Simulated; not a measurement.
A starting guess for Hf:

```
CELL_PARAMETERS angstrom
      0.00000     3.29056     3.29056
      3.29056     0.00000     3.29056
      3.29056     3.29056     0.00000
ATOMIC_POSITIONS crystal
  Hf 0.00000 0.00000 0.00000
  Hf 0.25000 0.25000 0.25000
```

Task: What pressure does plane-wave PAW PBE find here?

Result: -0.3 GPa.

Task: Cell and atoms are relaxed under the start's symmetry. What changes?

Result: The volume shrinks by 1.2 % and the energy changes by 0 meV/atom; space group Fd-3m. Structure at the end of this first relaxation, on a coarse k-mesh:
```
CELL_PARAMETERS angstrom
      0.00000     3.27699     3.27699
      3.27699     0.00000     3.27699
      3.27699     3.27699     0.00000
ATOMIC_POSITIONS crystal
  Hf 0.00000 0.00000 0.00000
  Hf 0.25000 0.25000 0.25000
```

The start of the workflow was typed in or built on a structure type; neither database checked (COD, Materials Project) lists it. It is not the phase usual at ambient conditions (space group No. 194). The PBE relaxation kept the symmetry of its start; whether a distortion lowers the energy is not shown. No spin polarisation was allowed. Scalar-relativistic: spin–orbit coupling is off unless named, which matters more the heavier the elements.

Potentials: the earlier of the program's two PAW sets.
